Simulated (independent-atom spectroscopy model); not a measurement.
**X-ray reflectivity of In / ZrO₂ / MgO**

Model calculation of the specular X-ray reflectivity by Parratt recursion with Névot-Croce roughness and Henke factors; no beam divergence or background; θ is the grazing angle of incidence, not 2θ. Photon energy 8047.8 eV; layers from the top.

```
layer  density (g/cm³)  thickness (nm)  roughness of its top (nm)
   In                7             4.1                       0.44
 ZrO₂             5.55            53.9                       0.53
  MgO             3.58       substrate                       0.32
```

```
θ (°)  log₁₀ R
 0.07    -0.02
 0.09    -0.02
 0.11    -0.03
 0.13    -0.03
 0.15    -0.04
 0.17    -0.05
 0.19    -0.05
 0.21    -0.06
 0.23    -0.07
 0.25    -0.08
 0.27    -0.10
 0.29    -0.12
 0.31    -0.17
 0.33    -0.39
 0.35    -0.63
 0.37    -0.78
 0.39    -1.03
 0.41    -1.05
 0.43    -1.16
 0.45    -1.40
 0.47    -1.26
 0.49    -1.51
 0.51    -1.60
 0.53    -1.49
 0.55    -1.74
 0.57    -1.83
 0.59    -1.70
 0.61    -1.90
 0.63    -2.08
 0.65    -1.92
 0.67    -2.02
 0.69    -2.30
 0.71    -2.19
 0.73    -2.16
 0.75    -2.43
 0.77    -2.50
 0.79    -2.35
 0.81    -2.49
 0.83    -2.78
 0.85    -2.62
 0.87    -2.59
 0.89    -2.89
 0.91    -2.99
 0.93    -2.79
 0.95    -2.91
 0.97    -3.27
 0.99    -3.10
 1.01    -3.00
 1.03    -3.29
 1.05    -3.50
 1.07    -3.21
 1.09    -3.27
 1.11    -3.68
 1.13    -3.56
 1.15    -3.35
 1.17    -3.57
 1.19    -3.91
 1.21    -3.57
 1.23    -3.51
 1.25    -3.87
```

The reflectivity stays below one half from 0.33° on. Away from its ends the grid shows 12 minima deeper than 0.02 in log₁₀ R, and log₁₀ R is -3.9 at 1.25°. Above the critical angle this step would barely resolve the fastest fringes.
